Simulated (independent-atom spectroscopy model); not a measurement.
Angle-resolved photoemission from 3.1 nm In on MgO

Simulated: angle-resolved photoelectron peak ratio of a uniform film on a substrate, with effective attenuation lengths from TPP-2M inelastic mean free paths (nominal band gaps) corrected for elastic scattering by the single-scattering albedo, Dirac-Hartree-Slater cross sections, magic-angle geometry in the dipole approximation. Angles are from the surface normal. Film In (6.76 g/cm³) on MgO (3.58 g/cm³), photon energy 9251.7 eV, peaks In 2p3/2 (film) and Mg 1s (substrate).

Attenuation lengths: 8.91 nm for the film peak in the film, 12.4 nm for the substrate peak in the film and 12.8 nm in the substrate.

The ratio is R = R∞·[1 − exp(−d/(L_f cos θ))]/exp(−d/(L_s cos θ)), with L_f and L_s the first two lengths and R∞ = 5.191 the ratio of the bulk signals, which holds the third.

```tsv
emission angle (°)	film/substrate ratio
0	1.96
10	1.99
20	2.10
30	2.29
40	2.63
45	2.87
50	3.20
55	3.65
```
